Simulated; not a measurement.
BaSn2 (P-3m1), relaxed with r²SCAN (plane waves, PAW): a = 4.7094 Å, b = 4.7094 Å, c = 5.6135 Å, α = 90.00°, β = 90.00°, γ = 120.00°.

```
Item            Result
--------------  ------
ΔH_f (eV/atom)   -0.70
```

**Question.** The same phase is relaxed and computed with PBE in the same code. What are the cell and these values now?

**Answer.** a = 4.7544 Å, b = 4.7544 Å, c = 5.5794 Å, α = 90.00°, β = 90.00°, γ = 120.00°.

- ΔH_f (eV/atom) = -0.60

Standing as an ambient phase not checked: BaSn2, P-3m1 (Ba on 1b, Sn on 2d). All cells were relaxed under the symmetry of their starts (and spin orders); stability against distortions was not tested throughout. Scalar-relativistic: spin–orbit coupling is off unless named, which matters more the heavier the elements.

Potentials: the later of the program's two PAW sets.

The program is a plane-wave DFT code.

Formation energies count from the lowest solids of the elements computed at the same level, not from gases.
